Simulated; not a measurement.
input.yaml

```yaml
crystal:
  lattice:
    - [0.0, 3.7556287292, 3.7556287292]
    - [3.7556287292, 0.0, 3.7556287292]
    - [3.7556287292, 3.7556287292, 0.0]
  atoms:
    - { symbol: Zn, position: [0.5, 0.5, 0.5] }
    - { symbol: Sn, position: [0.0, 0.0, 0.0] }
    - { symbol: Sn, position: [0.25, 0.25, 0.25] }
    - { symbol: Sn, position: [0.75, 0.75, 0.75] }
basis:
  ecutwfc: 420
kpoints:
  mp_grid: { grid: [10, 10, 10] }
hamiltonian:
  xc: pbesol
scf:
  occupations: { method: gaussian, width: 0.1 }
output:
  forces: true
  stress: true
  eigenvalues: true
```

Launched with
```bash
dft run input.yaml --threads 1 --pin off --max-ram 1331MiB --backend cpu --events-out ev --progress --plain --runs-dir out
```

Theory: DFT PBEsol, scalar-relativistic, plane waves, PAW.

Part of what the program printed, abridged (iterations and final results):

```
SCF iter   1: F=—  HF=-21129.586851 eV  |F-HF|=—  |Δ(HF+E_count)|=         —  Δρ=3.16e-3  dr2=6.54e-3  ethr=1.77e-3  ⟨swp⟩=6.3  Hψ=6786  notcnv=0
SCF iter   2: F=—  HF=-21129.582110 eV  |F-HF|=—  |Δ(HF+E_count)|=   4.74e-3  Δρ=1.28e-3  dr2=1.52e-3  ethr=1.21e-5  ⟨swp⟩=2.1  Hψ=2466  notcnv=0
SCF iter   3: F=—  HF=-21129.581611 eV  |F-HF|=—  |Δ(HF+E_count)|=   4.99e-4  Δρ=8.11e-4  dr2=4.62e-4  ethr=2.82e-6  ⟨swp⟩=2.0  Hψ=2773  notcnv=0
SCF iter   4: F=—  HF=-21129.581445 eV  |F-HF|=—  |Δ(HF+E_count)|=   1.65e-4  Δρ=1.56e-4  dr2=3.70e-5  ethr=8.55e-7  ⟨swp⟩=2.5  Hψ=2495  notcnv=0
SCF iter   5: F=—  HF=-21129.581429 eV  |F-HF|=—  |Δ(HF+E_count)|=   1.59e-5  Δρ=8.06e-5  dr2=8.61e-6  ethr=6.86e-8  ⟨swp⟩=2.0  Hψ=2776  notcnv=0
SCF iter   6: F=—  HF=-21129.581426 eV  |F-HF|=—  |Δ(HF+E_count)|=   3.95e-6  Δρ=3.19e-5  dr2=1.37e-6  ethr=1.59e-8  ⟨swp⟩=2.0  Hψ=2773  notcnv=0
SCF iter   7: F=-21129.581425 eV  HF=-21129.581425 eV  |F-HF|=3.69e-8  |Δ(HF+E_count)|=   3.98e-7  Δρ=6.36e-6  dr2=4.26e-8  ethr=1.85e-10  ⟨swp⟩=7.3  Hψ=7956  notcnv=0
SCF 1 converged in 7 iterations: F = -21129.581425 eV  dr2 = 4.26e-8
SCF converged after 7 iterations
Free energy (F): -21129.581425 eV
Harris-Foulkes:  -21129.581425 eV  (|F-HF|=3.69e-8)
Internal energy: -21129.568643 eV  (E = F + TS)
E sigma→0 (E₀):  -21129.575034 eV
Entropy (-TS):   -0.012782 eV (-3.195 meV/atom)
Fermi energy:    9.370347 eV
--- Per-component energies (eV) ---
  E_band       = -259.829211
  E_kinetic    = 686.670573
  E_local      = -4303.859422  (includes V_loc(G=0)·N_el)
  E_nonlocal   = 521.018738
  E_hartree    = 2313.692939
  E_xc         = -1272.506795
  E_vxc        = -341.318903  (∫ρ·V_xc dr)
  E_paw        = -13979.631002  (= ΣΔE_a)
  E_vpaw       = -1449.720930  (= ΣTr[D̂ρ^β])
  E_aug_tail   = -0.000376  (compensation charges beyond the density's cutoff)
  E_ewald      = -5096.605173
  E_core_change = 1.651874  (= ΣΔE_core)
  E_smearing   = -0.012782  (= −TS)
--- Forces (eV/Å), atoms counted from 1 ---
  atom   1  Zn     0.00000000     0.00000000     0.00000000
  atom   2  Sn     0.00000000     0.00000000     0.00000000
  atom   3  Sn     0.00000000     0.00000000     0.00000000
  atom   4  Sn     0.00000000     0.00000000     0.00000000
--- Stress (GPa, compression-positive) ---
       -4.129911       0.000000       0.000000
        0.000000      -4.129911       0.000000
        0.000000       0.000000      -4.129911
  P = ⅓ Tr σ = -4.1299 GPa (-41.299 kbar)
--- Band table (eV; the first three rows and the last of 47) ---
  k-point 0: bands = ["-12.0248", "-12.0248", "-12.0086", "-12.0086", "-12.0086", "-11.9835", "-11.9835", "-11.9835", "-11.9168", "-11.9168", "-11.8629", "-11.8629", "-11.8478", "-11.8478", "-11.8478", "-1.0569", "2.6101", "2.6101", "2.6101", "2.6745", "2.6745", "4.5050", "5.7519", "8.4129", "8.4129", "8.4129", "8.5976", "8.5976", "8.5976", "9.3989", "10.3509", "10.3509", "10.3509"]
  k-point 1: bands = ["-12.0218", "-12.0218", "-12.0136", "-12.0120", "-12.0120", "-11.9809", "-11.9809", "-11.9757", "-11.9191", "-11.9191", "-11.8639", "-11.8639", "-11.8507", "-11.8464", "-11.8464", "-0.9772", "2.5908", "2.6121", "2.6121", "2.6732", "2.6732", "4.3710", "5.4875", "7.8575", "8.0516", "8.0516", "8.7713", "8.9622", "8.9622", "9.8051", "10.2976", "10.2976", "11.2275"]
  k-point 2: bands = ["-12.0197", "-12.0197", "-12.0188", "-12.0127", "-12.0127", "-11.9757", "-11.9757", "-11.9637", "-11.9255", "-11.9255", "-11.8669", "-11.8669", "-11.8579", "-11.8429", "-11.8429", "-0.7394", "2.5250", "2.6167", "2.6167", "2.6704", "2.6704", "3.8935", "4.9962", "7.5999", "7.7265", "7.7265", "8.5280", "9.0288", "9.0288", "10.5638", "10.5638", "11.3220", "12.6643"]
  k-point 46: bands = ["-12.0365", "-12.0278", "-12.0135", "-11.9921", "-11.9816", "-11.9792", "-11.9728", "-11.9552", "-11.9401", "-11.9310", "-11.8863", "-11.8775", "-11.8615", "-11.8437", "-11.8240", "1.6987", "1.7250", "2.0118", "2.6545", "2.6639", "2.7356", "2.8011", "2.9183", "4.2920", "7.4722", "8.1335", "9.0107", "9.7056", "12.6320", "13.0047", "13.4481", "13.5827", "14.6452"]
```

The run converged.

The PBEsol single point behind this (4 atoms in its input) took 11 s of wall time on one thread (processor not recorded). The program was a development build.
